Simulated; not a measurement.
Input file for the program:

Input:
```yaml
crystal:
  lattice:
    - [6.7038663771, 0.0, 0.0]
    - [0.0, 6.7038663771, 0.0]
    - [0.0, 0.0, 4.4015107192]
  atoms:
    - { symbol: Sm, position: [0.0, 0.0, 0.0] }
    - { symbol: Sm, position: [0.5, 0.5, 0.5] }
    - { symbol: Cl, position: [0.3023143834, 0.3023143834, 0.0] }
    - { symbol: Cl, position: [0.6976856166, 0.6976856166, 0.0] }
    - { symbol: Cl, position: [0.1976856166, 0.8023143834, 0.5] }
    - { symbol: Cl, position: [0.8023143834, 0.1976856166, 0.5] }
    # starting site moments were set but are not shown
kpoints:
  mp_grid: { grid: [4, 4, 6] }
hamiltonian:
  xc: r2scan
  pseudopotentials: { kind: paw }
magnetization: { spin_polarized: true }
scf:
  occupations: { method: gaussian, width: 0.02 }
relax:
  f_tol: 0.01
  max_steps: 60
  cell: { stress_tol: 0.008 }
output: { eigenvalues: true, populations: true }
```

Output (shortened):

```
Sm: projections on atomic orbitals take those of the free atom [Kr 4d10] 4f6 5s2 5p6 5d0 6s2, of charge +0.00 (hamiltonian.pseudopotentials.projection_atoms) …
Pseudopotential: Sm, paw, valence charge 16
Pseudopotential: Cl, paw, valence charge 7
Functional definition: r2SCAN
Crystal: 6 atoms, lattice volume = 197.812 Å³
Basis set: ecut = 500 eV, 5025 PW (Γ), exchange–correlation on 200×200×144 points (64 copies of the dense FFT grid, shifted against one another)
Bands: 44, of which v1, the nominal top of the filled ones, is band 30 counted from 1 (29 counted from 0)
Symmetry: 16 space group operations
Space group: P42/mnm (ITA 136), of the structure as read, at distance tolerance 5.8e-5 Å
k-points: 24 of 96
Mixer restart at iter 1: flushing history
spin=Collinear: Kerker preconditioning applied to the charge; magnetization (m = ρ↑ − ρ↓) channel mixes plain (no charge-response kernel on spin).
Mixer restart at iter 7: flushing history
Mixer restart at iter 17: flushing history
Mixer restart at iter 18: flushing history
Mixer restart at iter 19: flushing history
Mixer restart at iter 23: flushing history
Mixer restart at iter 26: flushing history
Mixer restart at iter 29: flushing history
SCF 1 converged in 36 iterations: F = -20866.474571 eV  dr2 = 1.15e-8
relax step   1: F+E_penalty+E_count = -20866.47457107 eV  Δ(F+E_penalty+E_count) = +0.000e0 eV  max|allowed force component| = 5.866e-2 eV/Å  Δτ_max = 0.0000 Å  P = +0.126 GPa  Ω = 197.812 Å³  (36 SCF iters, dr2 threshold 1.00e-7 eV, accepted)
Crystal: 6 atoms, lattice volume = 198.737 Å³
Basis set: ecut = 500 eV, 5065 PW (Γ), exchange–correlation on 200×200×144 points (64 copies of the dense FFT grid, shifted against one another)
Starting moments: …; this step starts from the density that it was given
spin=Collinear: Resta preconditioning applied to the charge; magnetization (m = ρ↑ − ρ↓) channel mixes plain (no charge-response kernel on spin).
SCF 2 converged in 13 iterations: F = -20866.478019 eV  dr2 = 1.53e-9
relax step   2: F+E_penalty+E_count = -20866.47801932 eV  Δ(F+E_penalty+E_count) = -3.448e-3 eV  max|allowed force component| = 1.227e-2 eV/Å  Δτ_max = 0.0238 Å  P = +0.026 GPa  Ω = 198.737 Å³  energy of the carried Pulay correction = -2.267e-4 eV  (13 SCF …
Crystal: 6 atoms, lattice volume = 198.826 Å³
spin=Collinear: Resta preconditioning applied to the charge; magnetization (m = ρ↑ − ρ↓) channel mixes plain (no charge-response kernel on spin).
SCF 3 converged in 11 iterations: F = -20866.478115 eV  dr2 = 2.33e-9
relax step   3: F+E_penalty+E_count = -20866.47811473 eV  Δ(F+E_penalty+E_count) = -9.540e-5 eV  max|allowed force component| = 1.451e-3 eV/Å  Δτ_max = 0.0026 Å  P = +0.002 GPa  Ω = 198.826 Å³  energy of the carried Pulay correction = -2.483e-4 eV  (11 SCF …
Crystal: 6 atoms, lattice volume = 198.806 Å³
spin=Collinear: Resta preconditioning applied to the charge; magnetization (m = ρ↑ − ρ↓) channel mixes plain (no charge-response kernel on spin).
SCF 4 converged in 12 iterations: F = -20866.478129 eV  dr2 = 1.41e-10
relax step   4: F+E_penalty+E_count = -20866.47812875 eV  Δ(F+E_penalty+E_count) = -1.403e-5 eV  max|allowed force component| = 2.909e-4 eV/Å  Δτ_max = 0.0001 Å  P = +0.002 GPa  Ω = 198.806 Å³  energy of the carried Pulay correction = -2.435e-4 eV  (12 SCF …
Crystal: 6 atoms, lattice volume = 198.806 Å³
spin=Collinear: Resta preconditioning applied to the charge; magnetization (m = ρ↑ − ρ↓) channel mixes plain (no charge-response kernel on spin).
SCF 5 converged in 13 iterations: F = -20866.478369 eV  dr2 = 7.66e-13
relax step   5: F+E_penalty+E_count = -20866.47836907 eV  Δ(F+E_penalty+E_count) = -2.403e-4 eV  max|allowed force component| = 2.891e-4 eV/Å  Δτ_max = 0.0000 Å  P = +0.003 GPa  Ω = 198.806 Å³  stress off target by 9.10e-3 GPa  SCF on the basis re-selected at …
Crystal: 6 atoms, lattice volume = 198.823 Å³
spin=Collinear: Resta preconditioning applied to the charge; magnetization (m = ρ↑ − ρ↓) channel mixes plain (no charge-response kernel on spin).
SCF 6 converged in 8 iterations: F = -20866.478366 eV  dr2 = 3.23e-11
relax step   6: F+E_penalty+E_count = -20866.47836592 eV  Δ(F+E_penalty+E_count) = +3.142e-6 eV  max|allowed force component| = 1.639e-6 eV/Å  Δτ_max = 0.0001 Å  P =  0.000 GPa  Ω = 198.823 Å³  energy of the carried Pulay correction = -4.272e-6 eV  (8 SCF …
Crystal: 6 atoms, lattice volume = 198.823 Å³
spin=Collinear: Resta preconditioning applied to the charge; magnetization (m = ρ↑ − ρ↓) channel mixes plain (no charge-response kernel on spin).
SCF 7 converged in 13 iterations: F = -20866.478370 eV  dr2 = 1.13e-12
relax step   7: F+E_penalty+E_count = -20866.47836991 eV  Δ(F+E_penalty+E_count) = -3.983e-6 eV  max|allowed force component| = 1.670e-6 eV/Å  Δτ_max = 0.0000 Å  P =  0.000 GPa  Ω = 198.823 Å³  stress off target by 3.27e-4 GPa  SCF on the basis re-selected at …
the relaxation's final electronic state is not compared with the one that a single-point calculation of its input finds at the relaxed geometry …
SCF converged after 13 iterations
Stability not checked (another_mixer)
Magnetization: 12.0000 μB (36.0000 up, 24.0000 down)
Absolute magnetization: 12.1981 μB (∫|ρ↑−ρ↓|, with the PAW one-centre terms)
Spin contamination: 0.0172 ħ² per cell (⟨S²⟩ above its minimum at these occupations)
Per-site moments (μB) at R_I (Å): [(5.856844479433379, 1.1897124926792002), (5.856844479433376, 1.1897124926792009), (-0.019038276739492224, 1.1897124926792004), (-0.019038276739491402, 1.1897124926792002), (-0.019038276739491326, 1.1897124926792009), …
Free energy (F): -20866.478370 eV
Harris-Foulkes:  -20866.478370 eV  (|F-HF|=7.28e-12)
Internal energy: -20866.478370 eV  (E = F + TS)
E sigma→0 (E₀):  -20866.478370 eV
Fermi energy:    7.228639 eV
--- Per-component energies (eV) ---
  E_band       = -288.138140
  E_kinetic    = 1298.401683
  E_local      = -5304.323734  (includes V_loc(G=0)·N_el)
  E_nonlocal   = 953.298524
  E_hartree    = 2054.071231
  E_xc         = -746.630096
  E_vxc        = -954.778983  (∫ρ·V_xc dr)
  E_paw        = -15181.908055  (= ΣΔE_a)
  E_vpaw       = -441.550552  (= ΣTr[D̂ρ^β])
  E_aug_tail   = 0.000144  (compensation charges beyond the density's cutoff)
  E_vtau       = 52.672287  (kinetic-family band-sum trace: ∫τ·v_τ [+ j·A + Jᵃ·Aᵃ] dr)
  E_ewald      = -3939.282795
  E_core_change = -0.105271  (= ΣΔE_core)
  E_smearing   =  0.000000  (= −TS)
  E_closure    =  0.000000  (closes the sum)
  Σ components = -20866.478370   (vs F -20866.478370, Δ=0.00e0)
--- Forces (eV/Å), atoms counted from 1 ---
  atom   1  Sm     0.00000000     0.00000000     0.00000000
  atom   2  Sm     0.00000000     0.00000000     0.00000000
  atom   3  Cl    -0.00000167    -0.00000167     0.00000000
  atom   4  Cl     0.00000167     0.00000167     0.00000000
  atom   5  Cl     0.00000167    -0.00000167     0.00000000
  atom   6  Cl    -0.00000167     0.00000167     0.00000000
  max |Σ_I F_I| component: 2.71e-19 eV/Å
--- Stress (GPa, compression-positive) ---
       -0.000303       0.000000       0.000000
        0.000000      -0.000303       0.000000
        0.000000       0.000000       0.000327
  P = ⅓ Tr σ = -0.0001 GPa (-0.001 kbar)
--- Band table (eV; the first three rows and the last of 48) ---
  k-point 0 ↑: bands = ["-35.2164", "-35.2145", "-14.5698", "-14.5698", "-14.3471", "-14.3471", "-14.3181", "-14.3026", "-11.5767", "-11.3683", "-10.9654", "-10.9654", "-0.5719", "-0.0820", "0.3427", "0.4945", "0.4945", "0.8481", "0.8481", "0.8661", "1.2768", …
  k-point 1 ↑: bands = ["-35.2154", "-35.2138", "-14.5371", "-14.5371", "-14.3956", "-14.3856", "-14.3468", "-14.3468", "-11.4600", "-11.2813", "-11.0250", "-11.0250", "-0.4353", "-0.0019", "0.4389", "0.4389", "0.4405", "0.6857", "0.9841", "0.9841", "1.0166", …
  k-point 2 ↑: bands = ["-35.2133", "-35.2124", "-14.5386", "-14.5357", "-14.4656", "-14.4656", "-14.3497", "-14.3497", "-11.2312", "-11.1464", "-11.1464", "-11.1291", "-0.1179", "0.1465", "0.3672", "0.4859", "0.4859", "0.5354", "0.7097", "1.0363", "1.0363", …
  k-point 23 ↓: bands = ["-31.9993", "-31.9993", "-12.8101", "-12.8101", "-12.4246", "-12.4246", "-12.0677", "-12.0677", "-10.9284", "-10.9284", "-10.6032", "-10.6032", "0.0735", "0.0735", "0.3858", "0.3858", "0.6231", "0.6231", "0.9611", "0.9611", "1.3300", …
--- Relaxed structure (5 steps of the walk, 5 accepted, 2 SCFs on fresh bases) ---
  F+E_penalty+E_count = -20866.47836991 eV   max|allowed force component| = 1.670e-6 eV/Å   (the final SCF, on the basis selected at the relaxed cell)
  cell:  # Å, volume = 198.8229 Å³
    - [6.695747311500484, 0.0, 0.0]
    - [0.0, 6.695747311500484, 0.0]
    - [0.0, 0.0, 4.434740645747858]
  atoms:
    - { symbol: Sm, position: [-1.0242766446734093e-19, 0.0, 0.0] }
    - { symbol: Sm, position: [0.5000000000000001, 0.5000000000000001, 0.5] }
    - { symbol: Cl, position: [0.30458184679116423, 0.30458184679116423, 0.0] }
    - { symbol: Cl, position: [0.6954181532088358, 0.6954181532088358, 0.0] }
    - { symbol: Cl, position: [0.1954181532088358, 0.8045818467911644, 0.5] }
    - { symbol: Cl, position: [0.8045818467911644, 0.1954181532088358, 0.5] }
--- Löwdin populations: 6 sites ---
  site symbol       q [e]    m [muB]
     0     Sm     15.3897     6.0294
     1     Sm     15.3897     6.0294
     2     Cl      7.2816    -0.0218
     3     Cl      7.2816    -0.0218
     4     Cl      7.2816    -0.0218
     5     Cl      7.2816    -0.0218
  spilling = 0.001572 (of n_electrons = 60.000000)
```

Cost: very roughly 8 core-minutes on shared cores.

Space group P4_2/mnm (rutile). The first step of the workflow began from a Materials Project structure, measured or hypothetical; the Crystallography Open Database copy checked does not list it. COD files the formula under space group No. 62, so this cell is another polymorph or a model. Whether it is the stable phase at ambient conditions was not checked. The r²SCAN relaxation kept the symmetry of its start; whether a distortion lowers the energy is not shown. The run shown started spin-polarised and ended ferromagnetic; the last run of the workflow is ferromagnetic, chosen from 2 collinear starts compared on coarse meshes (ties went to the first, and starts can fall back to one state), not a proven ground state. Caveat: open 4f shells can settle in a state that is not the lowest. No Hubbard U is applied. Spin–orbit coupling is left out wherever it is not named.

Potentials: the later of the program's two PAW sets.

The program is a plane-wave DFT code.
